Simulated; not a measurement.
B:
```cif
data_B36
_chemical_formula_sum 'B36'
_space_group_name_H-M_alt 'R-3m :H'
_space_group_IT_number 166
_space_group_name_Hall '-R 3 2"'
_cell_length_a 4.87624
_cell_length_b 4.87624
_cell_length_c 12.49882
_cell_angle_alpha 90.000
_cell_angle_beta 90.000
_cell_angle_gamma 120.000
loop_
_atom_site_label
_atom_site_type_symbol
_atom_site_symmetry_multiplicity
_atom_site_Wyckoff_symbol
_atom_site_fract_x
_atom_site_fract_y
_atom_site_fract_z
_atom_site_occupancy
B1 B 18 h 0.23786 0.11893 0.10831 1
B2 B 18 h 0.19726 0.39453 0.02433 1
```
(The calculation used a cell of 12 atoms; values per cell refer to that cell.)

Relaxed with PBEsol.

Question: Give the optical modes at the zone centre with their infrared activity from DFPT, PBEsol (plane waves, PAW).

Answer: Transverse frequencies, without the LO–TO term; a row sums one degenerate level.

| ω (cm⁻¹) | degeneracy | IR ((D/Å)²/amu) | activity |
|---|---|---|---|
| 490 | 1 | 0.00 | IR-inactive |
| 490 | 1 | 0.00 | IR-inactive |
| 512 | 2 | 0.00 | IR-inactive |
| 565 | 2 | 0.38 | IR |
| 599 | 2 | 0.00 | IR-inactive |
| 603 | 2 | 0.00 | IR-inactive |
| 702 | 1 | 0.00 | IR-inactive |
| 707 | 2 | 4.16 | IR |
| 723 | 2 | 0.00 | IR-inactive |
| 725 | 1 | 0.00 | IR-inactive |
| 781 | 2 | 0.00 | IR-inactive |
| 798 | 1 | 0.00 | IR-inactive |
| 804 | 2 | 0.10 | IR |
| 806 | 1 | 0.19 | IR |
| 808 | 1 | 0.00 | IR-inactive |
| 814 | 2 | 2.92 | IR |
| 826 | 1 | 0.03 | IR |
| 882 | 2 | 0.00 | IR-inactive |
| 939 | 1 | 1.14 | IR |
| 941 | 1 | 0.00 | IR-inactive |
| 1127 | 2 | 0.00 | IR-inactive |
| 1180 | 1 | 0.00 | IR-inactive |

Question: How high does the top mode go among those that the LO–TO term moves?

Answer: 816 cm⁻¹ for q along x, 816 cm⁻¹ for q along y, 941 cm⁻¹ for q along z.

Symmetry was held in the PBEsol relaxation; phonons on a q-mesh show no instability.

Potentials: the earlier of the program's two PAW sets. The files were generated under PBE; for other functionals the program regenerates the frozen cores, and for LDA and PBEsol the local potential too.
